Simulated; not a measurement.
Data:

Relaxed ZrS₂ (CdI2 type):

```xyz
3
Lattice="3.6348 0.0000 0.0000 -1.8174 3.1478 0.0000 0.0000 0.0000 5.7197" Properties=species:S:1:pos:R:3 pbc="T T T"
Zr     0.0000     0.0000     0.0000
S      0.0000     2.0986     1.4604
S      1.8174     1.0493     4.2592
```

In each cell atom 3 (S, nearest neighbour Zr at 2.557 Å; its periodic images, 3.6 Å or more away, move with it) moves by s·(0.711, -0.410, 0.571) (towards the nearest neighbour), the rest being held.

Computed with PBE-D3(BJ) (plane waves to 420 eV, PAW, scalar-relativistic). k mesh 8×8×5 (Γ-centred), Fermi-Dirac smearing 0.05 eV. E stands for the smeared free energy. ZrS2 is run without spin polarisation. ZrS2 was relaxed with its symmetry unable to fall. The zero of ΔE is the undisplaced structure.

The scan covers s from -0.260 to 0.260 Å in 11 points.

**Question.** Is this a single well or a double well?

**Answer.** A single well with its minimum at or next to zero displacement.

**Question.** Is the energy the same for displacements of ±0.260 Å, and if not, which side lies higher?

**Answer.** Not even: the positive side lies higher at ±0.260 Å. With its periodic images moving along, the atom's site symmetry in this cell is 3m..

**Question.** What force acts on the atom along the line at s = -0.260 Å?

**Answer.** 1.00 eV/Å.

**Question.** What is the energy change at s = 0.260 Å?

**Answer.** 309 meV/cell.

**Question.** What is the force constant k = d²E/ds² of this move at s = 0?

**Answer.** 6.21 eV/Å².

(For displaced atoms, the force is minus the slope of the energy, and its curvature is a force constant, which sets phonon frequencies.)
